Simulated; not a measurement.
## CdTeS4: balancing the decomposition

Computed with DFT PBE, scalar-relativistic, plane waves, PAW. All cells share a 420 eV cutoff and Γ-centred k meshes spaced at most about 0.3 Å⁻¹ (about 0.25 or finer for metals, 2π included). No spin polarisation.

The zero of energy is the elements' standard structures at the same level; no fitted shifts are applied.

Temperature and zero-point effects are left out. Weakly bound directions are ill-defined at this level, which has no dispersion term (CdTeS4 P-6m2). Spin–orbit coupling, which can matter for Te, is left out. The reference forms of S and Te are held partly by dispersion forces, which this level lacks.

A trial structure of CdTeS4 (reached from: LiYGa4 type (P-6m2); relaxed: space group P-6m2 (No. 187), a = 3.976 Å, c = 10.818 Å) has a formation energy of 0.245 eV/atom. It holds S–S pairs (shortest 2.41 Å). At its composition the lowest mixture among the elements and 6 reference phases computed alike (others may be missing) consists of these:

```tsv
phase	source	ΔE_f (eV/atom)
Te (solid)	element	0.000
S (solid)	element	-0.001
CdS (P6_3mc)	COD	-0.660
```

The lowest database cell of S (-0.001) lies slightly below the reference, hence the non-zero entry.

Question: Write the balanced decomposition and find its energy per atom, per formula unit and per mole of formula units.

Answer: Balancing Cd, Te and S gives CdTeS4 → Te + 3 S + CdS. The left side holds 6 atoms, and the products take 1/6 (Te), 3/6 (S) and 2/6 (CdS) of them. The mixture therefore lies at 1/6 × (0.000) + 3/6 × (-0.001) + 2/6 × (-0.660) = -0.221 eV/atom. The reaction energy is -0.221 − (0.245) = -0.466 eV/atom. Times 6 atoms that is -2.796 eV per CdTeS4, and times 96.485 it is -270 kJ per mole of CdTeS4. Decomposition is downhill, so the trial structure is unstable against this mixture.
